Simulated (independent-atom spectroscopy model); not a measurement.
Ion backscattering of Sm₂Ti₂O₇

Material: Sm₂Ti₂O₇, density 6.289 g/cm³ (from a DFT-relaxed cell). Simulated ion backscattering from a thin film (Rutherford cross sections with L'Ecuyer screening, mean atomic weights, no energy loss or resonances); ideal resolution, and atoms about as light as the ion give no peak.

Conditions: 2 MeV ⁴He ions, scattering angle 150°.

| energy (keV) | assignment | relative intensity | kinematic factor | cross section (b/sr) |
| --- | --- | --- | --- | --- |
| 770 | O | 5.3 | 0.3848 | 0.0850 |
| 1463 | Ti | 12.6 | 0.7314 | 0.709 |
| 1811 | Sm | 100.0 | 0.9054 | 5.64 |

Problem. How do the shares of the listed intensity compare with the atomic fractions?

Solution. Sm: 84.9 % of the intensity, 18.2 % of the atoms; Ti: 10.7 % of the intensity, 18.2 % of the atoms; O: 4.5 % of the intensity, 63.6 % of the atoms. The Rutherford cross section grows roughly as Z².
